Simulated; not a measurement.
Polymorphs of Ga, each relaxed with PBEsol in a plane-wave PAW code:

A: diamond (Fd-3m)
a = b = c = 5.7586 Å, α = β = γ = 90.00°

```tsv
atom	site	symmetry	x	y	z
Ga	8b	-43m	0.5000	0.5000	0.5000
```

B: α-Ga (Cmce)
a = 4.4793 Å, b = 7.5963 Å, c = 4.4858 Å, α = 90.00°, β = 90.00°, γ = 90.00°

```json
[
 {"atom": "Ga", "site": "8f", "symmetry": "m..", "x": "0.0000", "y": "0.3441", "z": "0.4166"}
]
```

Task: Order them by energy per atom at 0 K (lowest first) at the level PBEsol.

Result: B (+0 meV/atom), A (+337 meV/atom)

Typed or built starts, not in the databases checked: A. Not the usual ambient phase: A. Unstable at this level: A. All cells were relaxed under the symmetry of their starts (and spin orders); stability against distortions was not tested throughout. Spin–orbit coupling is left out wherever it is not named.

Energies hold the estimated change up to a 700 eV cutoff; steps of a few meV lie near the error of the meshes.

Potentials: the earlier of the program's two PAW sets. The files were generated under PBE; for other functionals the program regenerates the frozen cores, and for LDA and PBEsol the local potential too.
